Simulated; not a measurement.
In plane-wave PAW PBE, ScAs in the rock salt structure (Fm-3m) relaxes to a = 5.484 Å. As has 6 nearest neighbours from 2.74 Å (octahedral); Sc has 6 nearest neighbours from 2.74 Å (octahedral). Its formation energy from the elements is -1.38 eV/atom, with no fitted shifts.

Electronic character: metallic (no gap).

The bulk modulus is 85.3 GPa.

The workflow started from an entry of the Crystallography Open Database (COD). Whether it is the stable phase at ambient conditions was not checked. Symmetry was held in the PBE relaxation; whether a distortion lowers the energy is not shown. The run is not spin-polarised. The references are the lowest solids computed at this level, not always the standard phases. Spin–orbit coupling is left out wherever it is not named.

Potentials: the later of the program's two PAW sets.
